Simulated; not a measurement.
Q: NaYS$_{2}$ in space group R-3m (No. 166; Na on 3a, Y on 3b, S on 6c) is relaxed with r²SCAN in a plane-wave PAW code. What lattice parameters of the conventional cell result?

A: a = 3.976 Å, c = 19.858 Å.

Q: Give the free coordinates with the occupied sites.

A: In one choice of origin and axes:

| atom | site | symmetry | x | y | z |
|---|---|---|---|---|---|
| Na | 3a | -3m | 0.0000 | 0.0000 | 0.0000 |
| Y | 3b | -3m | 0.0000 | 0.0000 | 0.5000 |
| S | 6c | 3m | 0.0000 | 0.0000 | 0.2428 |

Q: Is it a metal or does it have a gap at this level?

A: A gap of 2.71 eV, indirect.

The first step of the workflow began from a Materials Project structure, measured or hypothetical; the Crystallography Open Database files this formula in space group No. 166, but the cells were not matched. Whether it is the stable phase at ambient conditions was not checked. Symmetry was held in the r²SCAN relaxation; whether a distortion lowers the energy is not shown. No spin polarisation was allowed. Spin–orbit coupling is left out wherever it is not named.

Potentials: the later of the program's two PAW sets.
